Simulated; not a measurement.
Relaxed HgSe (zinc blende):

```xyz
2
Lattice="0.0000 3.0917 3.0917 3.0917 0.0000 3.0917 3.0917 3.0917 0.0000" Properties=species:S:1:pos:R:3 pbc="T T T"
Se     1.5459     1.5459     1.5459
Hg     0.0000     0.0000     0.0000
```

Scan: atom 2 (Hg, nearest neighbour Se at 2.678 Å; its periodic images, 4.4 Å or more away, move with it) is displaced along Cartesian z, direction (0.000, 0.000, 1.000) in Cartesian axes, by s. The other atoms stay.

Calculation: r2SCAN (plane waves to 500 eV, PAW, scalar-relativistic). k mesh 8×8×8 (Γ-centred), Fermi-Dirac smearing 0.05 eV. E stands for the smeared free energy. Stress and pressure are positive under compression. With partly filled bands, energies and forces of such displacements shift with the k mesh and the smearing. F∥ is the force on the atom along that direction. At this level the bands of HgSe touch or barely overlap. HgSe was relaxed with its symmetry unable to fall. Spin-orbit coupling is left out, though Hg is heavy. The zero of ΔE is the undisplaced structure.

```csv
s (Å),ΔE (meV/cell),F∥ (eV/Å),P (GPa)
-0.540,376,1.372,4.7
-0.432,[?],1.093,3.1
-0.324,140,0.834,1.8
-0.216,63,0.574,0.8
-0.108,[?],0.297,0.2
0.000,0,0.000,0.0
0.108,[?],-0.297,0.2
0.216,63,-0.574,0.8
0.324,140,-0.834,1.8
0.432,[?],-1.093,3.1
0.540,376,-1.372,4.7
```

Task: Fill in the missing entries.

Result: 
- -0.432, ΔE (meV/cell): 243
- -0.108, ΔE (meV/cell): 16
- 0.108, ΔE (meV/cell): 16
- 0.432, ΔE (meV/cell): 243

(A displaced cell: forces are minus the slopes of the energy, force constants its curvatures, and phonons follow from these.)
